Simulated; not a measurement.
A starting guess for CuI:

```xyz
2
Lattice="3.7748 0.0000 0.0000 -1.8874 3.2691 0.0000 0.0000 0.0000 3.6840" Properties=species:S:1:pos:R:3 pbc="T T T"
Cu     0.0000     0.0000     0.0000
I      1.8874     1.0897     1.8420
```

### Question
What pressure does PBEsol in a plane-wave PAW code find here?

### Answer
0.2 GPa.

### Question
Cell and atoms are relaxed under the start's symmetry. What changes?

### Answer
The volume grows by 0.8 % and the energy changes by -7 meV/atom; space group P-6m2. Structure at the end of this first relaxation, on a coarse k-mesh:
```xyz
2
Lattice="3.8374 0.0000 0.0000 -1.9187 3.3233 0.0000 0.0000 0.0000 3.5925" Properties=species:S:1:pos:R:3 pbc="T T T"
Cu     0.0000     0.0000     0.0000
I      1.9187     1.1078     1.7962
```

A made-up cell: these elements were put on the sites of a structure type; neither database checked (COD, Materials Project) lists it. It is not the phase usual at ambient conditions (space group No. 216). The cell was relaxed with PBEsol (later HSE06) under the symmetry of its start; whether a distortion lowers the energy is not shown. The run is not spin-polarised. Spin–orbit coupling is left out wherever it is not named.

Potentials: the later of the program's two PAW sets.
